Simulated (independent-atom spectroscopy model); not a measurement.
**X-ray reflectivity of Co / Si₃N₄ / Zr / Nb / GaAs**

Simulated: specular X-ray reflectivity by Parratt recursion with Névot-Croce roughness and Henke factors; no beam divergence or background; θ is the grazing angle of incidence, not 2θ. Photon energy 17479.3 eV; layers from the top.

```csv
layer,density (g/cm³),thickness (nm),roughness of its top (nm)
Co,8.46,21.7,0.17
Si₃N₄,2.9,1.92,0.12
Zr,5.82,5.98,0.64
Nb,8.47,10.4,0.87
GaAs,5.32,substrate,0.92
```

(θ (°), log₁₀ R): (0.060, -0.01), (0.070, -0.01), (0.080, -0.01), (0.090, -0.02), (0.100, -0.02), (0.110, -0.02), (0.120, -0.03), (0.130, -0.03), (0.140, -0.03), (0.150, -0.04), (0.160, -0.05), (0.170, -0.10), (0.180, -0.10), (0.190, -0.17), (0.200, -0.53), (0.210, -1.45), (0.220, -0.79), (0.230, -0.92), (0.240, -1.08), (0.250, -1.25), (0.260, -1.76), (0.270, -2.20), (0.280, -1.63), (0.290, -1.50), (0.300, -1.59), (0.310, -1.69), (0.320, -1.73), (0.330, -1.92), (0.340, -2.59), (0.350, -3.07), (0.360, -2.06), (0.370, -1.77), (0.380, -1.75), (0.390, -1.92), (0.400, -2.28), (0.410, -2.87), (0.420, -3.64), (0.430, -2.97), (0.440, -2.48), (0.450, -2.23)

The reflectivity stays below one half from 0.2° on. Away from its ends the grid shows 4 minima deeper than 0.02 in log₁₀ R, and log₁₀ R is -2.2 at 0.45°.
